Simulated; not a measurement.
In plane-wave PAW PBEsol, ScBi in the rock salt structure (Fm-3m) relaxes to a = 5.940 Å. Sc has 6 nearest neighbours from 2.97 Å (octahedral); Bi has 6 nearest neighbours from 2.97 Å (octahedral). Its formation energy from the elements is -0.74 eV/atom, with no fitted shifts.

Electronic character: metallic (no gap). Gap from PBEsol with spin–orbit coupling: none (metallic).

The bulk modulus is 64.4 GPa. The relaxed-ion elastic constants in GPa are C11 = 149, C12 = 22.3, C44 = 20.2. The elastic constants imply a Debye temperature near 225 K. The highest mode at Γ lies at 196 cm⁻¹.

The workflow started from a Materials Project entry (that database holds measured and hypothetical structures alike); the Crystallography Open Database copy checked does not list it. With Sc and Bi taken as one species the cell has the higher symmetry Pm-3m, so it may be an ordered model of a mixed-site phase. Its standing as an ambient phase is unchecked. Symmetry was held in the PBEsol relaxation; of distortions, only those at the zone centre were tested. The run is not spin-polarised. As this level gives no gap, shear constants depend on the k-mesh and smearing (Fermi–Dirac, 0.1 eV here). As this level gives no gap, phonon frequencies hold no LO–TO term and depend on the k-mesh and smearing (Fermi–Dirac, 0.1 eV here). The references are the lowest solids computed at this level, not always the standard phases. Spin–orbit coupling is left out wherever it is not named.

Potentials: the later of the program's two PAW sets.
